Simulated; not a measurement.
ScF$_{3}$:
```
CELL_PARAMETERS angstrom
      2.81179     1.62339     4.65566
     -2.81179     1.62339     4.65566
      0.00000    -3.24678     4.65566
ATOMIC_POSITIONS crystal
  Sc 0.50000 0.50000 0.50000
  Sc 0.00000 0.00000 0.00000
  F  0.70182 0.25000 0.79818
  F  0.29818 0.75000 0.20182
  F  0.79818 0.70182 0.25000
  F  0.20182 0.29818 0.75000
  F  0.25000 0.79818 0.70182
  F  0.75000 0.20182 0.29818
```

Relaxed with r²SCAN. Special points in fractions of this cell's reciprocal vectors: Γ (0.000, 0.000, 0.000); T (0.500, 0.500, 0.500); H2 (0.752, 0.248, 0.500); H0 (0.500, -0.248, 0.248); L (0.500, 0.000, 0.000); S0 (0.374, -0.374, 0.000); S2 (0.626, 0.000, 0.374); F (0.500, 0.000, 0.500).

**Question.** List the band energies nearest the valence-band maximum at these points for r²SCAN (plane waves, PAW).

**Answer.** In eV from the valence-band maximum; about four levels below and three above (degenerate sets whole), none deeper than 8.9 eV; points with the same levels are listed once.

```
k                                 below                          above
--  -----------------------------------  -----------------------------
Γ     -0.46 -0.46 -0.45 -0.05 0.00 0.00                 7.07 7.07 7.08
T   -0.36 -0.36 -0.36 -0.36 -0.29 -0.29  7.81 7.81 7.84 7.84 7.84 7.84
H2              -0.67 -0.67 -0.22 -0.22            7.48 7.48 7.85 7.85
L               -0.32 -0.32 -0.25 -0.25            7.80 7.80 7.82 7.82
S0              -0.63 -0.46 -0.41 -0.10                 7.33 7.71 7.76
F               -0.65 -0.47 -0.46 -0.01                 7.10 7.74 7.80
```

Space group R-3c. The first step of the workflow began from a Materials Project structure, measured or hypothetical; the Crystallography Open Database copy checked does not list it. COD files the formula under space group No. 155, 191, 194, 221, so this cell is another polymorph or a model. Whether it is the stable phase at ambient conditions was not checked. Symmetry was held in the r²SCAN relaxation; phonons on a q-mesh show no instability. No spin polarisation was allowed.

Potentials: the later of the program's two PAW sets.
